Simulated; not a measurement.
P2Ru:
```cif
data_P4Ru2
_chemical_formula_sum 'P4 Ru2'
_space_group_name_H-M_alt 'Pnnm'
_space_group_IT_number 58
_space_group_name_Hall '-P 2 2n'
_cell_length_a 5.10260
_cell_length_b 5.86861
_cell_length_c 2.86202
_cell_angle_alpha 90.000
_cell_angle_beta 90.000
_cell_angle_gamma 90.000
loop_
_atom_site_label
_atom_site_type_symbol
_atom_site_symmetry_multiplicity
_atom_site_Wyckoff_symbol
_atom_site_fract_x
_atom_site_fract_y
_atom_site_fract_z
_atom_site_occupancy
P1 P 4 g 0.16248 0.37183 0.00000 1
Ru1 Ru 2 a 0.00000 0.00000 0.00000 1
```

Relaxed with PBEsol.

### Question
Which orbitals make up the states near the band edges in PBEsol (plane waves, PAW)?

### Answer
Top 1 eV of the valence band: Ru 4d 54 %, P 3p 40 %. Bottom 1 eV of the conduction band: Ru 4d 54 %, P 3p 39 %. Projections are on Löwdin-orthogonalised atomic valence shells; empty p or d shells of many metals are not among them.

### Question
Tabulate the density of states.

### Answer
States/eV per cell of 6 atoms, in 0.25 eV bins, energy from the valence-band maximum.

```
E (eV)  total  P 3p  Ru 4d  P 3s
------  -----  ----  -----  ----
-7.88    0.29  0.07   0.02  0.19
-7.63    0.00  0.00   0.00  0.00
-7.38    0.00  0.00   0.00  0.00
-7.13    0.00  0.00   0.00  0.00
-6.88    0.08  0.06   0.02  0.00
-6.63    0.63  0.42   0.17  0.02
-6.38    2.08  1.43   0.48  0.07
-6.13    2.83  1.90   0.70  0.10
-5.88    3.45  2.16   1.01  0.12
-5.63    3.63  2.23   1.11  0.12
-5.38    2.98  1.78   0.95  0.10
-5.13    4.21  2.30   1.59  0.16
-4.88    3.74  1.89   1.54  0.16
-4.63    3.39  1.58   1.55  0.14
-4.38    3.54  1.55   1.76  0.13
-4.13    4.11  1.89   1.91  0.15
-3.88    3.89  1.78   1.77  0.17
-3.63    4.43  2.04   2.01  0.18
-3.38    5.72  2.32   2.98  0.18
-3.13    3.68  1.69   1.68  0.14
-2.88    4.18  1.67   2.16  0.18
-2.63    4.38  1.75   2.23  0.22
-2.38    4.45  1.57   2.55  0.17
-2.13    5.96  1.82   3.68  0.22
-1.88    6.52  1.87   4.17  0.22
-1.63    7.91  2.11   5.25  0.27
-1.38    4.27  1.35   2.62  0.13
-1.13    5.30  1.93   3.00  0.17
-0.88    5.70  2.45   2.85  0.16
-0.63    5.80  2.20   3.26  0.15
-0.38    4.86  1.83   2.77  0.12
-0.13    0.28  0.17   0.09  0.01
0.12     0.00  0.00   0.00  0.00
0.37     0.00  0.00   0.00  0.00
0.62     0.27  0.11   0.15  0.01
0.87     0.84  0.35   0.45  0.03
1.12     2.54  0.99   1.37  0.12
1.37     3.35  1.27   1.81  0.16
1.62     2.83  1.22   1.36  0.14
1.87     1.68  0.85   0.67  0.09
2.12     0.99  0.62   0.25  0.09
2.37     1.12  0.62   0.31  0.14
2.62     1.84  0.81   0.61  0.28
2.87     4.30  1.85   1.47  0.55
3.12     6.51  2.85   2.22  0.78
3.37     4.30  1.97   1.36  0.48
3.62     2.86  1.50   0.72  0.26
3.87     3.23  1.73   0.73  0.30
4.12     3.09  1.69   0.64  0.30
4.37     2.75  1.59   0.48  0.27
4.62     3.45  2.14   0.47  0.34
4.87     2.54  1.63   0.34  0.21
5.12     2.98  1.85   0.41  0.22
```

The workflow started from a Materials Project entry (that database holds measured and hypothetical structures alike); the Crystallography Open Database files this formula in space group No. 58, but the cells were not matched. Whether it is the stable phase at ambient conditions was not checked. The cell was relaxed with PBEsol under the symmetry of its start; its stability against distortions is not shown here. No spin polarisation was allowed. Spin–orbit coupling is left out wherever it is not named.

Potentials: the later of the program's two PAW sets.
